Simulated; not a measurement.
## AlB2-type CmPt₂

Level of theory: DFT, PBEsol, scalar-relativistic, collinear spin; plane waves to 420 eV with PAW datasets, 8×8×8 k-mesh, Gaussian smearing of 0.05 eV. The datasets are the program's generated set soft_2.

```cif
data_structure
_symmetry_space_group_name_H-M 'P6/mmm'
_symmetry_Int_Tables_number 191
_cell_length_a 4.4135
_cell_length_b 4.4135
_cell_length_c 3.6610
_cell_angle_alpha 90.000
_cell_angle_beta 90.000
_cell_angle_gamma 120.000
_cell_volume 61.76
loop_
_atom_site_label
_atom_site_type_symbol
_atom_site_symmetry_multiplicity
_atom_site_Wyckoff_symbol
_atom_site_fract_x
_atom_site_fract_y
_atom_site_fract_z
_atom_site_occupancy
Cm1 Cm 1 a 0.00000 0.00000 0.00000 1
Pt1 Pt 2 d 0.33333 0.66667 0.50000 1
```

This is a trial structure; measured cells of the compound in the Crystallography Open Database are in space group Fd-3m.

Magnetic state: ferromagnetic, site spin moments Cm 6.71; Pt -0.12 μB.

**Question.** Which orbitals carry the states at the Fermi level, and how many states are there?

**Answer.** Within 0.1 eV of it: Pt 5d 60 %, Cm 6d 18 %, Cm 5f 11 % (shares among the projected shells; no valence p shell of Pt is among them; no valence p shell of Cm is among them). The density of states at the Fermi level is about 3.1 states/eV per cell, averaged over 0.3 eV.

Density of states (tetrahedra, averaged over 0.5 eV; states/eV per cell of 3 atoms; energy in eV from the Fermi level):

```json
{"E (eV)": "-5.60", "DOS": "2.7"}
{"E (eV)": "-5.10", "DOS": "5.6"}
{"E (eV)": "-4.60", "DOS": "4.8"}
{"E (eV)": "-4.10", "DOS": "4.2"}
{"E (eV)": "-3.60", "DOS": "4.0"}
{"E (eV)": "-3.10", "DOS": "8.6"}
{"E (eV)": "-2.60", "DOS": "11.6"}
{"E (eV)": "-2.10", "DOS": "5.5"}
{"E (eV)": "-1.60", "DOS": "5.4"}
{"E (eV)": "-1.10", "DOS": "1.7"}
{"E (eV)": "-0.60", "DOS": "0.3"}
{"E (eV)": "-0.10", "DOS": "2.6"}
{"E (eV)": "0.40", "DOS": "3.4"}
{"E (eV)": "0.90", "DOS": "9.1"}
{"E (eV)": "1.40", "DOS": "5.6"}
{"E (eV)": "1.90", "DOS": "2.5"}
{"E (eV)": "2.40", "DOS": "1.8"}
{"E (eV)": "2.90", "DOS": "1.9"}
{"E (eV)": "3.40", "DOS": "1.2"}
{"E (eV)": "3.90", "DOS": "1.3"}
{"E (eV)": "4.40", "DOS": "1.9"}
```

Without a U the 5f levels of Cm lie too near the Fermi level, so their share of the states there, and what hangs on it, is overstated. For elements this heavy, spin–orbit coupling would shift levels and gaps; it isn't included here. The run wasn't fully tested for a lower electronic state. Site moments are of spin, integrated over atomic spheres. Only parallel moments were tried, so the real magnetic order may be another.

Cost: the run behind this (3 atoms in its input, 2 SCF iterations) took 11 s of wall time on 4 threads (processor not recorded). The program was a development build.
